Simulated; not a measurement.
CoPdO$_{2}$ (delafossite type, space group R-3m)

```xyz
4
Lattice="1.4310 0.8262 5.9447 -1.4310 0.8262 5.9447 0.0000 -1.6523 5.9447" Properties=species:S:1:pos:R:3 pbc="T T T"
Pd     0.0000     0.0000     0.0000
Co     0.0000     0.0000     8.9171
O      0.0000     0.0000     2.0122
O      0.0000     0.0000    15.8220
```

The volume is varied about the relaxed value V₀ at fixed cell shape. The atoms relax within the cell's symmetry.

These are PBE (plane waves to 420 eV, PAW, scalar-relativistic) values and carry that method's errors. k mesh 16×16×16 (Γ-centred), Fermi-Dirac smearing 0.05 eV. Energies are smeared free energies. CoPdO2 is run without spin polarisation and with no Hubbard U. CoPdO2 was placed on the delafossite prototype, the structure of the known metallic oxide PdCoO2; the cell is the relaxed PBE one, not a measured one. CoPdO2 was relaxed with its symmetry unable to fall. The zero of ΔE is the relaxed starting cell.

**Question.** Estimate the ΔE (meV/atom) for V/V₀ = 0.950, 0.975, 1.025, 1.050, 1.100.

**Answer.** 
```
V/V₀   ΔE (meV/atom)
-----  -------------
0.950             19
0.975              4
1.025              4
1.050             15
1.100             56
```

(A scan under strain: stresses follow from slopes of the energy per volume, elastic moduli from its curvatures.)
